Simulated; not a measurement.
GdNi5 in space group P6/mmm (No. 191; Ni on 2c, Gd on 1a, Ni on 3g), plane-wave PAW r²SCAN, all energies at zero smearing, with the estimated change up to a 700 eV cutoff added, with one set of potentials and settings (totals compare only within such a set). Cell of 6 atoms (5 Ni, 1 Gd): -38574.347 eV.

| element | reference phase | E (eV/atom) |
|---|---|---|
| Ni | Fm-3m, 1 atoms in the cell, spin-polarised | -5845.2912 |
| Gd | P6_3/mmc, 2 atoms in the cell, spin-polarised | -9346.2400 |

Formation energy per atom, worked out: (-38574.347 − 5×(-5845.2912) − 1×(-9346.2400))/6 = -0.275 eV/atom (-27 kJ per mol of atoms), at 0 K, without zero-point energy or fitted corrections.

The workflow started from an entry of the Crystallography Open Database (COD). Its standing as an ambient phase is unchecked. The cell was relaxed with r²SCAN under the symmetry of its start; whether a distortion lowers the energy is not shown. Magnetic state: ferrimagnetic, with the Ni moments opposite to those of Gd, not a proven ground state. Caveat: open 4f shells can settle in a state that is not the lowest. Other orbital occupations within this spin state were not tried. No Hubbard U is applied. The references are the lowest solids computed at this level, not always the standard phases. Scalar-relativistic: spin–orbit coupling is off unless named, which matters more the heavier the elements.

Potentials: the later of the program's two PAW sets.
